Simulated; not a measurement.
PtS:
```xyz
4
Lattice="3.5086 0.0000 0.0000 0.0000 3.5086 0.0000 0.0000 0.0000 6.0567" Properties=species:S:1:pos:R:3 pbc="T T T"
Pt     0.0000     1.7543     0.0000
Pt     1.7543     0.0000     3.0284
S      0.0000     0.0000     1.5142
S      0.0000     0.0000     4.5426
```

Relaxed with HSE06. Special points in fractions of this cell's reciprocal vectors: Γ (0.000, 0.000, 0.000); X (0.000, 0.500, 0.000); M (0.500, 0.500, 0.000); Z (0.000, 0.000, 0.500); R (0.000, 0.500, 0.500); A (0.500, 0.500, 0.500).

Task: List the band energies nearest the valence-band maximum at these points for the unnamed program at the HSE06 level (PAW).

Result: In eV from the valence-band maximum; about four levels below and three above (degenerate sets whole), none deeper than 8.9 eV; points with the same levels are listed once.

| k | below | above |
|---|---|---|
| Γ | -2.34 -2.34 -2.08 -1.87 -0.97 | 4.82 4.82 5.10 |
| X | -2.41 -0.95 -0.50 -0.19 | 2.53 4.04 4.24 |
| M | -2.67 -2.67 -2.16 0.00 0.00 | 1.82 2.27 5.81 |
| Z | -2.12 -2.12 -0.25 -0.25 | 2.71 2.71 7.06 7.06 |
| R | -2.15 -1.90 -1.90 -0.55 | 3.49 4.84 5.04 |
| A | -1.01 -1.01 -0.25 -0.25 | 3.05 3.05 4.45 4.45 |

Space group P4_2/mmc. This is the cooperite structure, the type named after PtS itself; the Crystallography Open Database files this formula in the same space group, No. 131. Whether it is the stable phase at ambient conditions was not checked. The HSE06 relaxation kept the symmetry of its start; its stability against distortions is not shown here. No spin polarisation was allowed. The hybrid was solved on a coarse mesh, the path and, where they were found, the r²SCAN edge points; its band edges are the extreme levels among these. Scalar-relativistic: spin–orbit coupling is off unless named, which matters more the heavier the elements.

Potentials: the later of the program's two PAW sets.
